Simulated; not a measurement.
**BaLiSbS3 — electric field gradients**

The cell is a measured structure from the Crystallography Open Database (COD) whose atoms were relaxed with PBE, the cell held.

Space group Pbam (No. 55); a = 11.6730, b = 12.1660, c = 8.7800 Å.

| site | Wyckoff | site symmetry | x | y | z |
| --- | --- | --- | --- | --- | --- |
| Ba1 | 4h | ..m | 0.3260 | 0.4799 | 0.5000 |
| Ba5 | 4g | ..m | 0.0060 | 0.3326 | 0.0000 |
| Li | 8i | 1 | 0.2354 | 0.1873 | 0.2455 |
| Sb17 | 4g | ..m | 0.3001 | 0.4660 | 0.0000 |
| Sb21 | 4h | ..m | 0.0032 | 0.2868 | 0.5000 |
| S25 | 4g | ..m | 0.2637 | 0.2666 | 0.0000 |
| S29 | 8i | 1 | 0.1640 | 0.5064 | 0.2061 |
| S37 | 8i | 1 | 0.0268 | 0.1551 | 0.2895 |
| S45 | 4h | ..m | 0.7913 | 0.2743 | 0.5000 |

One atom of each set is listed.

Method: Kohn–Sham DFT, PBE, plane waves and PAW, scalar-relativistic, 420 eV cutoff, Γ-centred 3×3×3 k-points, Fermi–Dirac smearing 0.02 eV.

V_zz is the principal component of the electric field gradient with the largest magnitude, η = (V_xx − V_yy)/V_zz and C_Q = eQV_zz/h.

¹³⁵Ba: I = 3/2, Q = 153.0 mb; Li-7: I = 3/2, Q = -40.10 mb; ¹²¹Sb: I = 5/2, Q = -543.0 mb; ³³S: I = 3/2, Q = -69.40 mb. Quadrupole moments are those of Pyykkö's year-2017 table.

Problem. Give the quadrupolar parameters of the distinct sites.

Solution. 

```csv
site,atoms,first shell,"V_xx, V_yy, V_zz (10²¹ V/m²)",η,C_Q (MHz)
Ba1,4,8 S at 3.12–3.41 Å,"-0.46, -5.34, 5.80",0.84,21.4
Ba5,4,8 S at 3.07–3.34 Å,"4.60, 4.74, -9.34",0.02,-34.5
Li,8,4 S at 2.37–2.52 Å,"0.001, 0.088, -0.088",0.98,0.086
Sb17,4,3 S at 2.46 Å,"10.60, 14.80, -25.4",0.17,333
Sb21,4,3 S at 2.46–2.48 Å,"9.98, 14.75, -24.7",0.19,325
S25,4,"2 Li at 2.38 Å, 1 Sb at 2.46 Å, 1 Ba at 3.07 Å; also 1 Ba at 3.11 Å, 1 Sb at 3.73 Å","-6.74, -7.24, 13.98",0.04,-23.5
S29,8,"1 Sb at 2.46 Å, 1 Li at 2.52 Å, angle 89°; also 3 Ba at 3.22–3.34 Å","-6.34, -7.15, 13.50",0.06,-22.6
S37,8,"1 Sb at 2.46 Å, 1 Li at 2.50 Å, angle 97°; also 2 Ba at 3.30–3.34 Å","-6.39, -7.31, 13.69",0.07,-23.0
S45,4,"2 Li at 2.37 Å, 1 Sb at 2.48 Å; also 2 Ba at 3.12–3.29 Å","-6.84, -7.39, 14.23",0.04,-23.9
```

At Sb17 and Sb21 V_zz stands upright on the plane through its three neighbours (within 5°) in each case. At S25 and S45 V_zz points along its one bond to Sb (within 2°) in each case.

Without spin–orbit coupling (the program notes it for Ba and Sb) the gradients can shift by some per cent, and by up to a factor of two, as the program warns. With these PAW files V_zz is typically within 2 to 3 % of all-electron values, but misses above 10 % occur on Li, Sb. Where η is near 1 the sign of V_zz means little.

Time and hardware: the run behind this (48 atoms in its input) took 3.2 min of wall time on 4 threads of Arm Neoverse V1. Launch command: `dft run input.yaml --threads 4 --pin off --max-ram 8192MiB --backend cpu --events-out ev --progress --plain --runs-dir out`. The host was shared with other jobs. The program was a development build.
